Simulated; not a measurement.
Input file for the program:

Input:
```yaml
crystal:
  lattice:
    - [4.685144459, 0.0, 0.0]
    - [-2.3425722295, 4.0574541219, 0.0]
    - [0.0, 0.0, 7.662104887]
  atoms:
    - { symbol: Ag, position: [0.3333333333, 0.6666666667, 0.0025146196] }
    - { symbol: Ag, position: [0.6666666667, 0.3333333333, 0.5025146195] }
    - { symbol: I, position: [0.3333333333, 0.6666666667, 0.3773853804] }
    - { symbol: I, position: [0.6666666667, 0.3333333333, 0.8773853805] }
kpoints:
  mp_grid: { grid: [7, 7, 4] }
  band_path:
    path:
      - [[0.0, 0.0, 0.0], [0.5, 0.0, 0.0], [0.3333333333, 0.3333333333, 0.0], [0.0, 0.0, 0.0], [0.0, 0.0, 0.5], [0.5, 0.0, 0.5], [0.3333333333, 0.3333333333, 0.5], [0.0, 0.0, 0.5]]  # Γ-M-K-Γ-A-L-H-A
      - [[0.5, 0.0, 0.5], [0.5, 0.0, 0.0]]  # L-M
      - [[0.3333333333, 0.3333333333, 0.5], [0.3333333333, 0.3333333333, 0.0]]  # H-K
      - [VBM, CBM]
    npoints: 12
basis: { xc_grid: 2 }
hamiltonian:
  xc: pbe
  pseudopotentials: { kind: paw }
scf:
  n_extra_bands: 8
  convergence: { dr2_threshold: 0.0000000001 }
  occupations: { method: fixed }
checkpoint: { write: static.run }
output:
  forces: true
  stress: true
  eigenvalues: true
  cutoff_correction: 700 eV
  dos:
    e_range: [-15.0, 12.0]
    de: 0.05
    nscf_kmesh: { grid: [10, 10, 6] }
    projected: { site_lists: { cell: [Ag, I] } }
```

Output (shortened):

```
Pseudopotential: Ag, paw, valence charge 19
Pseudopotential: I, paw, valence charge 17
Functional definition: PBE
Crystal: 4 atoms, lattice volume = 145.655 Å³
Basis set: ecut = 420 eV, 2839 PW (Γ), exchange–correlation on 64×64×108 points (8 copies of the dense FFT grid, shifted against one another)
Bands: 44, of which v1, the nominal top of the filled ones, is band 36 counted from 1 (35 counted from 0)
Symmetry: 12 space group operations
Space group: P63mc (ITA 186), of the structure as read, at distance tolerance 5.3e-5 Å
k-points: 24 of 196 (time reversal used)
SCF iter   1: F=—  HF=-30208.010376 eV  |F-HF|=—  |Δ(HF+E_count)|=         —  Δρ=9.26e-4  dr2=2.26e-3  ethr=1.77e-3  ⟨swp⟩=5.2  Hψ=3531  notcnv=0  defer=144
preconditioner: auto → Resta (q_TF=auto, 2.426 Å⁻¹)
SCF iter   2: F=—  HF=-30208.011092 eV  |F-HF|=—  |Δ(HF+E_count)|=   7.16e-4  Δρ=6.17e-4  dr2=9.36e-4  ethr=3.14e-6  ⟨swp⟩=3.0  Hψ=1945  notcnv=0  defer=144
SCF iter   3: F=—  HF=-30208.011165 eV  |F-HF|=—  |Δ(HF+E_count)|=   7.31e-5  Δρ=4.57e-4  dr2=2.40e-4  ethr=1.30e-6  ⟨swp⟩=2.0  Hψ=1848  notcnv=0  defer=144
SCF iter   4: F=—  HF=-30208.011131 eV  |F-HF|=—  |Δ(HF+E_count)|=   3.37e-5  Δρ=1.30e-4  dr2=2.30e-5  ethr=3.33e-7  ⟨swp⟩=2.0  Hψ=1645  notcnv=0  defer=144
SCF iter   5: F=—  HF=-30208.011166 eV  |F-HF|=—  |Δ(HF+E_count)|=   3.48e-5  Δρ=4.58e-5  dr2=4.67e-6  ethr=3.20e-8  ⟨swp⟩=2.0  Hψ=1343  notcnv=0  defer=144
SCF iter   6: F=—  HF=-30208.011165 eV  |F-HF|=—  |Δ(HF+E_count)|=   1.57e-6  Δρ=1.21e-5  dr2=2.89e-7  ethr=6.49e-9  ⟨swp⟩=2.0  Hψ=1417  notcnv=0  defer=143
SCF iter   7: F=—  HF=-30208.011165 eV  |F-HF|=—  |Δ(HF+E_count)|=   5.46e-7  Δρ=8.06e-6  dr2=1.09e-7  ethr=4.01e-10  ⟨swp⟩=2.0  Hψ=1656  notcnv=0  defer=143
SCF iter   8: F=—  HF=-30208.011165 eV  |F-HF|=—  |Δ(HF+E_count)|=   7.79e-8  Δρ=1.86e-6  dr2=5.06e-9  ethr=1.52e-10  ⟨swp⟩=2.0  Hψ=1416  notcnv=0  defer=143
SCF iter  10: F=-30208.011165 eV  HF=-30208.011165 eV  |F-HF|=2.18e-11  |Δ(HF+E_count)|=  6.26e-10  Δρ=1.00e-7  dr2=1.95e-11  ethr=1.00e-12  ⟨swp⟩=13.0  Hψ=6602  notcnv=0
SCF 1 converged in 10 iterations: F = -30208.011165 eV  dr2 = 1.95e-11
NSCF: frozen V_eff on 28 k-points
NSCF: frozen V_eff on 28 k-points
NSCF: frozen V_eff on 2 k-points
NSCF: frozen V_eff on 3 k-points
NSCF: frozen V_eff on 3 k-points
NSCF: frozen V_eff on 3 k-points
NSCF: frozen V_eff on 3 k-points
NSCF: frozen V_eff on 3 k-points
NSCF: frozen V_eff on 124 k-points
NSCF: frozen V_eff on 56 k-points
SCF converged after 10 iterations
Free energy (F): -30208.011165 eV
Harris-Foulkes:  -30208.011165 eV  (|F-HF|=2.18e-11)
Internal energy: -30208.011165 eV  (E = F + TS)
E sigma→0 (E₀):  -30208.011165 eV
Estimated correction to a cutoff of 700 eV: -0.006906 eV
Fermi energy:    5.925192 eV
--- Per-component energies (eV) ---
  E_band       = -1605.939570
  E_kinetic    = 1432.459278
  E_local      = -11309.002598  (includes V_loc(G=0)·N_el)
  E_nonlocal   = -15.880272
  E_hartree    = 5336.745664
  E_xc         = -622.163940
  E_vxc        = -721.886804  (∫ρ·V_xc dr)
  E_paw        = -17442.313315  (= ΣΔE_a)
  E_vpaw       = -1665.120898  (= ΣTr[D̂ρ^β])
  E_aug_tail   = 0.000534  (compensation charges beyond the density's cutoff)
  E_ewald      = -7587.856517
  E_smearing   =  0.000000  (= −TS)
  E_closure    =  0.000000  (closes the sum)
  Σ components = -30208.011165   (vs F -30208.011165, Δ=0.00e0)
  [band-id]    e_kinetic+e_local+e_nonlocal+2·e_hartree+e_vxc+e_vpaw+e_augmentation_tail = -1605.939432   (vs E_band -1605.939570, Δ=1.39e-4)
--- Forces (eV/Å), atoms counted from 1 ---
  atom   1  Ag     0.00000000     0.00000000    -0.00003756
  atom   2  Ag     0.00000000     0.00000000    -0.00003756
  atom   3  I      0.00000000     0.00000000     0.00003672
  atom   4  I      0.00000000     0.00000000     0.00003672
  max |Σ_I F_I| component: 1.69e-6 eV/Å
--- Stress (GPa, compression-positive) ---
        0.001093       0.000000       0.000000
        0.000000       0.001093       0.000000
        0.000000       0.000000       0.002195
  P = ⅓ Tr σ = 0.0015 GPa (0.015 kbar)
--- Band table (eV; the first three rows and the last of 24) ---
  k-point 0: bands = ["-84.3943", "-84.3943", "-47.9120", "-47.9120", "-47.9119", "-47.9119", "-47.9119", "-47.9118", "-38.6868", "-38.6866", "-38.6858", "-38.6858", "-38.6858", "-38.6858", "-38.6836", "-38.6836", "-38.6836", "-38.6836", "-6.5584", "-6.3126", …
  k-point 1: bands = ["-84.3943", "-84.3943", "-47.9120", "-47.9120", "-47.9119", "-47.9119", "-47.9119", "-47.9118", "-38.6868", "-38.6866", "-38.6858", "-38.6858", "-38.6858", "-38.6858", "-38.6836", "-38.6836", "-38.6836", "-38.6836", "-6.5236", "-6.3499", …
  k-point 2: bands = ["-84.3943", "-84.3943", "-47.9119", "-47.9119", "-47.9119", "-47.9119", "-47.9118", "-47.9118", "-38.6867", "-38.6867", "-38.6858", "-38.6858", "-38.6858", "-38.6858", "-38.6836", "-38.6836", "-38.6836", "-38.6836", "-6.4380", "-6.4380", …
  k-point 23: bands = ["-84.3943", "-84.3943", "-47.9120", "-47.9120", "-47.9120", "-47.9120", "-47.9118", "-47.9118", "-38.6867", "-38.6867", "-38.6859", "-38.6859", "-38.6858", "-38.6858", "-38.6836", "-38.6836", "-38.6836", "-38.6836", "-6.2578", …
```

Cost: about 110 core-seconds (a rough figure) on shared cores.

Space group P6_3mc (wurtzite). Symmetry was held in the PBE relaxation. No spin polarisation was allowed. Scalar-relativistic: spin–orbit coupling is off unless named, which matters more the heavier the elements.

Potentials: the later of the program's two PAW sets.

The program is a plane-wave DFT code.
